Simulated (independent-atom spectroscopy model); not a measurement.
## YbIn₄Pt: electron backscattering and penetration

Material: YbIn₄Pt, density 9.94 g/cm³ (from a cell in the Crystallography Open Database). Monte Carlo simulation with 6000 electron tracks, free-atom Dirac elastic cross sections and the Joy-Luo stopping power; no straggling, secondaries or channelling.

Beam tilt 70° from the normal.

```csv
beam (keV),backscatter coefficient,mean exit energy / beam energy,depth holding 99 % of tracks (nm),median deposition depth (nm),radius holding 90 % of exits (nm)
10,0.65,0.83,290,70,160
20,0.67,0.85,870,220,470
50,0.68,0.86,3800,1000,2000
```

Run: 1.7 s of CPU time on 1 thread of Intel(R) Xeon(R) Processor @ 2.60GHz (shared host), peak memory 0.87 GiB.
